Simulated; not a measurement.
In plane-wave PAW PBEsol, SnS in the orthorhombic phase (Cmcm; Sn on 4c, S on 4c) relaxes to a = 4.039 Å, b = 11.311 Å, c = 4.039 Å. Its formation energy from the elements is -0.48 eV/atom, with no fitted shifts.

Electronic character: no gap, with almost no states at the Fermi level (zero-gap or semimetallic).

An equation-of-state fit gives a bulk modulus of 39.7 GPa. Bader charges are Sn +0.96, S -0.96 e.

The measured cell (COD 9008295; 905 K, pressure taken as ambient) has 24.86 Å³ per atom; the computed volume differs by -7.2 %, which includes thermal expansion and zero-point motion, and at this size may mean another phase or pressure.

The workflow started from an entry of the Crystallography Open Database (COD, 905 K), which files this formula under 3 space groups. It is not the phase usual at ambient conditions (space group No. 62). The PBEsol relaxation kept the symmetry of its start; its stability against distortions is not shown here. The references are the lowest solids computed at this level, not always the standard phases. Scalar-relativistic: spin–orbit coupling is off unless named, which matters more the heavier the elements.

Potentials: the later of the program's two PAW sets.
